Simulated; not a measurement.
Given:

Relaxed MgSe (rock salt):

```xyz
2
Lattice="0.0000 2.7361 2.7361 2.7361 0.0000 2.7361 2.7361 2.7361 0.0000" Properties=species:S:1:pos:R:3 pbc="T T T"
Se     0.0000     0.0000     0.0000
Mg     2.7361     2.7361     2.7361
```

Scan: atom 1 (Se, nearest neighbour Mg at 2.736 Å; its periodic images, 3.9 Å or more away, move with it) is displaced along Cartesian x, direction (1.000, 0.000, 0.000) in Cartesian axes, by s. The other atoms stay.

All values below come from r2SCAN (plane waves to 500 eV, PAW, scalar-relativistic). k mesh 8×8×8 (Γ-centred), Fermi-Dirac smearing 0.05 eV. Energies are smeared free energies. MgSe was relaxed with its symmetry unable to fall. ΔE is measured from the undisplaced structure.

The scan covers s from -0.270 to 0.270 Å in 11 points.

Is this a single well or a double well?

A single well with its minimum at or next to zero displacement.

Is the energy the same for equal positive and negative displacements?

Even: the same for both signs. With its periodic images moving along, the atom's site symmetry in this cell is m-3m.

What is the energy change at s = 0.270 Å?

101.9 meV/cell.

What force acts on the atom along the line at s = -0.270 Å?

0.898 eV/Å.

What is the force constant k = d²E/ds² of this move at s = 0?

2.28 eV/Å².

(For displaced atoms, the force is minus the slope of the energy, and its curvature is a force constant, which sets phonon frequencies.)
